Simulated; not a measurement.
A distorted cell of ZrSe₂ (CdI2 type):

```yaml
crystal:
  lattice:
    - [3.78852, 0.00000, 0.00000]
    - [-1.89426, 3.28095, 0.00000]
    - [0.00000, 0.00000, 6.18210]
  atoms:
    - { symbol: Zr, position: [0.00000, 0.00000, 0.00000] }
    - { symbol: Se, position: [0.42872, 0.73649, 0.25371] }
    - { symbol: Se, position: [0.66667, 0.33333, 0.74629] }
```

The numbers are results of r2SCAN+rVV10 (plane waves to 500 eV, PAW, scalar-relativistic), not measurements. k mesh 8×8×5 (Γ-centred), Fermi-Dirac smearing 0.05 eV. The energy includes the smearing's −TS. Stress and pressure are positive under compression. ZrSe2 is run without spin polarisation. ZrSe2 was relaxed with its symmetry unable to fall.

Predict the force on every atom, in eV/Å.


```
atom      Fx      Fy      Fz
----  ------  ------  ------
Zr1    0.877   0.432  -0.867
Se2   -1.439  -0.960   0.876
Se3    0.561   0.528  -0.010
```

Give the stress tensor in GPa and the pressure.


```
    2.9      1.9     -6.4
    1.9     -0.5     -4.6
   -6.4     -4.6      3.1
```
The pressure, a third of the trace, is 1.8 GPa.

In it atom 2 sits (0.229, 0.229, 0.000) Å away from its relaxed site. What is its energy relative to the relaxed cell?

248 meV/cell.

(A displaced cell: forces are minus the slopes of the energy, force constants its curvatures, and phonons follow from these.)
